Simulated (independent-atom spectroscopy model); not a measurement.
**X-ray reflectivity of GaN / La / Ag / Al₂O₃**

Model calculation of the specular X-ray reflectivity by Parratt recursion with Névot-Croce roughness and Henke factors; no beam divergence or background; θ is the grazing angle of incidence, not 2θ. Photon energy 8047.8 eV; layers from the top.

| layer | density (g/cm³) | thickness (nm) | roughness of its top (nm) |
| --- | --- | --- | --- |
| GaN | 5.53 | 8.06 | 0.52 |
| La | 5.39 | 4.84 | 0.78 |
| Ag | 10.21 | 8.6 | 0.55 |
| Al₂O₃ | 3.95 | substrate | 0.24 |

```tsv
θ (°)	log₁₀ R
0.1	-0.01
0.15	-0.01
0.2	-0.02
0.25	-0.03
0.3	-0.08
0.35	-0.30
0.4	-1.40
0.45	-0.64
0.5	-0.80
0.55	-1.57
0.6	-2.21
0.65	-2.16
0.7	-2.71
0.75	-2.15
0.8	-1.97
0.85	-2.26
0.9	-3.02
0.95	-2.79
1	-2.62
1.05	-2.98
1.1	-4.11
1.15	-3.41
1.2	-3.31
1.25	-3.90
1.3	-3.68
1.35	-3.17
1.4	-3.15
1.45	-3.54
1.5	-4.63
1.55	-4.25
1.6	-4.12
1.65	-5.01
1.7	-4.50
1.75	-3.89
1.8	-3.85
1.85	-4.20
1.9	-4.59
1.95	-4.31
2	-4.28
2.05	-4.76
2.1	-5.71
2.15	-4.77
2.2	-4.63
2.25	-4.89
2.3	-4.98
2.35	-4.68
2.4	-4.64
2.45	-4.92
2.5	-5.37
2.55	-5.23
```

The reflectivity stays below one half from 0.35° on. Away from its ends the grid shows 12 minima deeper than 0.02 in log₁₀ R, and log₁₀ R is -5.2 at 2.55°.
